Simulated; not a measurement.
Values for one crystal, relaxed and computed with DFT-PBEsol with PAW potentials; other levels are named.

```yaml
volume_per_atom: 58.19 Å³
electronic_character: metallic (no gap)
highest_zone_centre_frequency: 2.35 THz
Density of states at the Fermi level: 1.2 states/eV per atom (mean over ±0.08 eV)
Pressure derivative B′: 2.7
Gap with spin–orbit coupling: none (metallic)
zone_centre_stability: no imaginary mode at Γ
```

**Question.** Which compound is it?
A) Fe, bcc (W type)
B) Rb, dhcp (α-La type)
C) Ba, nearly bcc (W type)
D) Nb, nearly bcc (W type)

**Answer.** C, Ba, nearly bcc (W type)

Space group I4/mmm (nearly bcc (W type)). The cell lies within 0.08 Å of space group Im-3m (bcc (W type)), so the lower symmetry may be a remainder of the relaxation. The PBEsol relaxation kept the symmetry of its start. The run's cell holds two atoms, twice the primitive cell of bcc, so the 2.35 THz mode at its Γ is a folded zone-boundary mode of bcc, which has only acoustic modes at its own Γ. As this level gives no gap, phonon frequencies hold no LO–TO term and depend on the k-mesh and smearing (Fermi–Dirac, 0.1 eV here). Point labels and valley counts follow the cell and symmetry of the run, lower than the named group. Spin–orbit coupling is left out wherever it is not named.

Potentials: the earlier of the program's two PAW sets. The files were generated under PBE; for other functionals the program regenerates the frozen cores, and for LDA and PBEsol the local potential too.
